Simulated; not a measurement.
The cell whose phonons are given is a generated cell of Sb: the first start was made by placing the elements on the sites of a structure type, and the end was not matched to a known phase here, so it may be hypothetical. Known forms of Sb include space group No. 166.

Phonons of a relaxed structure of Sb by density-functional perturbation theory (low response-accuracy setting, no LO–TO term) at Γ and zone-boundary points with q components 0 or ½ of the primitive reciprocal vectors. All values below come from r2SCAN (plane waves to 500 eV, PAW, scalar-relativistic). Γ-centred k-mesh 16×16×16, Fermi–Dirac smearing 0.05 eV. The values are rounded to 5 cm⁻¹; in metals and narrow-gap cells they move by 10 % and more with mesh and smearing.

```xyz
1
Lattice="2.1814 1.2594 1.7801 -2.1814 1.2594 1.7801 0.0000 -2.5189 1.7801" Properties=species:S:1:pos:R:3 pbc="T T T"
Sb     0.0000     0.0000     2.6702
```

Space group Pm-3m (No. 221), AFLOW prototype A_cP1_221_a (A_h).

```json
[
 {"q": "Γ", "wavenumbers (cm⁻¹; i marks imaginary)": "0 (×3)"},
 {"q": "(½, 0, 0)", "wavenumbers (cm⁻¹; i marks imaginary)": "40 (×2), 100"},
 {"q": "(½, ½, 0)", "wavenumbers (cm⁻¹; i marks imaginary)": "60, 80 (×2)"},
 {"q": "(½, ½, ½)", "wavenumbers (cm⁻¹; i marks imaginary)": "130i (×3)"}
]
```

**Question.** What do these wavenumbers say about the structure?

**Answer.** It is dynamically unstable: imaginary modes at (½, ½, ½) (130i cm⁻¹).

**Question.** The atoms are displaced along the most unstable mode at (½, ½, ½) (one member of a degenerate set) (largest move 0.15 Å) and cell and atoms are relaxed. What results?

**Answer.** The pattern moves Sb by 1.00 (largest amplitude of each element, relative to the largest of all) and lowers the symmetry to R-3m (No. 166) in a cell of 2 atoms. On relaxation it does not go back: it reaches R-3m (No. 166), AFLOW prototype A_hR2_166_c (A7, as in As), 0.06 eV/atom below the parent; volume +7.7 %.

```cif
data_Sb6
_chemical_formula_sum 'Sb6'
_space_group_name_H-M_alt 'R-3m :H'
_space_group_IT_number 166
_space_group_name_Hall '-R 3 2"'
_cell_length_a 4.34196
_cell_length_b 4.34196
_cell_length_c 11.61525
_cell_angle_alpha 90.000
_cell_angle_beta 90.000
_cell_angle_gamma 120.000
loop_
_atom_site_label
_atom_site_type_symbol
_atom_site_symmetry_multiplicity
_atom_site_Wyckoff_symbol
_atom_site_fract_x
_atom_site_fract_y
_atom_site_fract_z
_atom_site_occupancy
Sb1 Sb 6 c 0.00000 0.00000 0.26861 1
```
(The calculation used a cell of 2 atoms; values per cell refer to that cell.)

No spin polarisation in the result.
